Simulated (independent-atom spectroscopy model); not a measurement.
## X-ray reflectivity of SnO₂ / Si

Simulated: specular X-ray reflectivity by Parratt recursion with Névot-Croce roughness and Henke factors; no beam divergence or background; θ is the grazing angle of incidence, not 2θ. Photon energy 8047.8 eV; layers from the top.

```
layer  density (g/cm³)  thickness (nm)  roughness of its top (nm)
 SnO₂              6.8            2.08                       0.21
   Si             2.33       substrate                       0.64
```

```
θ (°)  log₁₀ R
  0.1    -0.02
 0.15    -0.04
  0.2    -0.07
 0.25    -0.63
  0.3    -0.98
 0.35    -1.21
  0.4    -1.39
 0.45    -1.53
  0.5    -1.67
 0.55    -1.79
  0.6    -1.90
 0.65    -2.00
  0.7    -2.11
 0.75    -2.21
  0.8    -2.30
 0.85    -2.40
  0.9    -2.49
 0.95    -2.59
    1    -2.68
 1.05    -2.78
  1.1    -2.87
 1.15    -2.97
  1.2    -3.06
 1.25    -3.16
  1.3    -3.26
 1.35    -3.36
  1.4    -3.45
 1.45    -3.55
  1.5    -3.65
 1.55    -3.75
  1.6    -3.84
 1.65    -3.94
  1.7    -4.03
 1.75    -4.11
  1.8    -4.19
 1.85    -4.27
  1.9    -4.34
 1.95    -4.40
    2    -4.46
 2.05    -4.51
```

The reflectivity stays below one half from 0.25° on. Away from its ends the grid shows no minima deeper than 0.02 in log₁₀ R, and log₁₀ R is -4.5 at 2.05°.
